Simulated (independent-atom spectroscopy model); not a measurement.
Neutron scattering length density of Li₆CoCl₈

Material: Li₆CoCl₈, density 2.364 g/cm³ (from a cell in the Crystallography Open Database). Computed from tabulated neutron scattering lengths and cross sections; absorption goes as the wavelength, and magnetic scattering is left out.

Wavelength 10 Å.

| Property | Result |
| --- | --- |
| Scattering length density | 2.51 × 10⁻⁶ Å⁻² |
| Absorption coefficient | 15.0 cm⁻¹ |
| Incoherent coefficient | 0.195 cm⁻¹ |
| N × coherent cross section (no crystal structure) | 0.355 cm⁻¹ |
| 1/e length, absorption and incoherent | 0.658 mm |
| X-ray scattering length density at Cu Kα (rₑNΣf₁, Henke) | 19.0 × 10⁻⁶ Å⁻² |
